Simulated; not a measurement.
Relaxed-ion elastic tensor of MoIr₃ (Cu3Au type, Pm-3m) in GPa (Voigt order), PBEsol in a plane-wave PAW code; density 19.62 g/cm³, 14.23 Å³ per atom.

```csv
,1,2,3,4,5,6
1,613,245,245,0.0,0.0,0.0
2,245,613,245,0.0,0.0,0.0
3,245,245,613,0.0,0.0,0.0
4,0.0,0.0,0.0,275,0.0,0.0
5,0.0,0.0,0.0,0.0,275,0.0
6,0.0,0.0,0.0,0.0,0.0,275
```

Question: Is the crystal mechanically stable?

Answer: Yes: the smallest eigenvalue of C is 275 GPa.

Question: Work out the Voigt, Reuss and Hill averages.

Answer: K_V = 368, K_R = 368, K_H = 368; G_V = 239, G_R = 230, G_H = 234 GPa.

Question: Give Young's modulus, Poisson's ratio, Pugh's ratio and the universal anisotropy index.

Answer: E = 9KG/(3K + G) = 579 GPa; ν = 0.24; K/G = 1.57 (brittle by the Pugh limit of 1.75); A_U = 5G_V/G_R + K_V/K_R − 6 = 0.20.

Question: Estimate the sound speeds and the Debye temperature.

Answer: v_l = √((K + 4G/3)/ρ) = 5890 m/s, v_t = √(G/ρ) = 3450 m/s, mean 3830 m/s; Θ = (h/k)(3n/4πV)^(1/3) v_m = 470 K.

Question: Give the Zener ratio and Young's modulus along [100], [110] and [111].

Answer: A = 2C44/(C11 − C12) = 1.50; 1/E = S11 − 2(S11 − S12 − S44/2)Γ with Γ = 0, 1/4, 1/3 gives 473, 601, 661 GPa.

A made-up cell: these elements were put on the sites of a structure type; neither database checked (COD, Materials Project) lists it. COD files the formula under space group No. 194. Whether it is the stable phase at ambient conditions was not checked. Symmetry was held in the PBEsol relaxation; its stability against distortions is not shown here. No spin polarisation was allowed. As this level gives no gap, shear constants depend on the k-mesh and smearing (Fermi–Dirac, 0.1 eV here). Scalar-relativistic: spin–orbit coupling is off unless named, which matters more the heavier the elements.

Potentials: the earlier of the program's two PAW sets. The files were generated under PBE; for other functionals the program regenerates the frozen cores, and for LDA and PBEsol the local potential too.
